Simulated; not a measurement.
GaN:
```yaml
crystal:
  lattice:
    - [0.00000, 2.24901, 2.24901]
    - [2.24901, 0.00000, 2.24901]
    - [2.24901, 2.24901, 0.00000]
  atoms:
    - { symbol: N, position: [0.75000, 0.75000, 0.75000] }
    - { symbol: Ga, position: [0.00000, 0.00000, 0.00000] }
```

Relaxed with HSE06. Special points in fractions of this cell's reciprocal vectors: Γ (0.000, 0.000, 0.000); X (0.500, 0.000, 0.500); U (0.625, 0.250, 0.625); K (0.375, 0.375, 0.750); L (0.500, 0.500, 0.500); W (0.500, 0.250, 0.750).

List the band energies nearest the valence-band maximum at these points for the unnamed program at the HSE06 level (PAW).

In eV from the valence-band maximum; about four levels below and three above (degenerate sets whole), none deeper than 8.9 eV; … stands for higher levels left out; points with the same levels are listed once.

| k | below | above |
|---|---|---|
| Γ | 0.00 0.00 0.00 | 3.00 … |
| X | -6.59 -2.93 -2.93 | 4.45 8.19 … |
| U | -6.26 -4.61 -2.35 | 6.23 9.64 … |
| L | -7.58 -1.05 -1.05 | 6.12 10.44 … |
| W | -6.06 -4.05 -3.88 | 7.53 10.36 … |

Space group F-43m (zinc blende). The HSE06 relaxation kept the symmetry of its start. The hybrid was solved on an 8×8×8 mesh and along the path; its band edges are the extreme levels among these. Scalar-relativistic: spin–orbit coupling is off unless named, which matters more the heavier the elements.

Potentials: the later of the program's two PAW sets.
